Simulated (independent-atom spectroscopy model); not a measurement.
# Ion backscattering of SmInPd

Material: SmInPd, density 9.098 g/cm³ (from a DFT-relaxed cell). Calculated for a thin film: kinematic factor at the mean atomic weight, Rutherford cross section in the laboratory frame with L'Ecuyer screening, area = atoms × cross section. Energy loss, isotope splitting and nuclear resonances are left out, resolution is ideal, and atoms about as light as the ion give no peak.

Conditions: 0.3 MeV ¹H ions, scattering angle 120°.

| energy (keV) | assignment | relative intensity | kinematic factor | cross section (b/sr) |
| --- | --- | --- | --- | --- |
| 291.6 | Pd | 55.8 | 0.9720 | 52.7 |
| 292.2 | In | 63.2 | 0.9740 | 59.6 |
| 294.0 | Sm | 100.0 | 0.9801 | 94.4 |

**Question.** How do the shares of the listed intensity compare with the atomic fractions?

**Answer.** Sm: 45.7 % of the intensity, 33.3 % of the atoms; In: 28.8 % of the intensity, 33.3 % of the atoms; Pd: 25.5 % of the intensity, 33.3 % of the atoms. The Rutherford cross section grows roughly as Z².
